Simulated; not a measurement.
# Polymorphs of ZnSn₂N

The calculation used DFT PBE, scalar-relativistic, plane waves, PAW. Settings: cutoff 420 eV, Γ-centred meshes spaced at most about 0.3 Å⁻¹, and about 0.25 Å⁻¹ or finer for metals (2π included), Gaussian smearing. No spin polarisation.

Energies over the elements count from the elements' standard structures at the same level (N₂ as a molecule), with no fitted energy shifts. The references include grey tin.

Temperature and zero-point effects are left out. Larger cells and other orderings weren't all tried, so the list isn't exhaustive. For metals, differences of a few meV/atom aren't resolved. In Pmm2, R3m, P-4m2, R-3m an odd number of electrons in the primitive cell allows no gap without spin; a larger cell or a magnetic state could open one.

Invented guesses were relaxed alike, and ends that match in structure were merged. ΔE counts from the first row. Coordination counts Sn or Zn atoms around N (for each partner element, those within 1.25 times its shortest distance or 1.15 times the sum of covalent radii, where it is the nearest in units of that sum or under 1.3). The ends were matched against large subsets of the Crystallography Open Database and the Materials Project, so a missing match doesn't prove that a structure is unreported.

```tsv
#	reached from	type and space group	atoms	Å³/atom	coordination	ΔE (meV/atom)	gap on mesh (eV)	in databases
1	BC2N type (Pmm2)	Pmm2 (No. 25)	4	21.4	N 4	0	0.00	no match
2	AlInSb2 type (R3m)	R3m (No. 160)	4	20.7	N 4	25	0.00	no match
3	ZnHgTe2 type (P-4m2)	P-4m2 (No. 115)	4	21.7	N 4	49	0.00	no match
4	EuTlS2 type (R-3m)	R-3m (No. 166)	4	18.8	N 6	143	0.00	no match
5	Hf2TlC type (P6_3/mmc)	MAX phase (211), P6_3/mmc (No. 194)	8	18.9	N 6	153	0.00	no match
```

The lowest: Space group Pmm2 (No. 25), orthorhombic, a = 3.516 Å, b = 3.620 Å, c = 6.720 Å. Around Zn lie 2 N at 2.04 Å and 2 Sn at 2.81 Å; Sn on its first site has 2 Zn at 2.81 Å and 2 Sn at 2.94 Å; Sn on its second site is surrounded by 2 N at 2.17 Å, 2 Sn at 2.94 Å and 4 Zn at 3.36 Å; around N lie 2 Zn at 2.04 Å and 2 Sn at 2.17 Å. Its energy over the elements is +0.25 eV/atom. It can't be a ground state, since the elements alone are lower. An observed structure of this formula, if there is one, may be missing.

```cif
data_structure
_symmetry_space_group_name_H-M 'P 1'
_symmetry_Int_Tables_number 1
_cell_length_a 3.5164
_cell_length_b 3.6204
_cell_length_c 6.7198
_cell_angle_alpha 90.000
_cell_angle_beta 90.000
_cell_angle_gamma 90.000
_cell_volume 85.55
loop_
_atom_site_label
_atom_site_type_symbol
_atom_site_fract_x
_atom_site_fract_y
_atom_site_fract_z
_atom_site_occupancy
Zn1 Zn 0.50000 0.00000 0.21414 1
Sn1 Sn 0.00000 0.00000 0.88879 1
Sn2 Sn 0.00000 0.50000 0.54417 1
N1 N 0.50000 0.50000 0.35390 1
```

The second: Space group R3m (No. 160), trigonal, a = 3.329 Å, c = 25.869 Å. Counting Sn or Zn atoms around N, the first and the second both have N 4. Cells relaxed within their symmetry can be saddle points. Some types were kept out of the candidates beforehand, so the set may lack a known form.
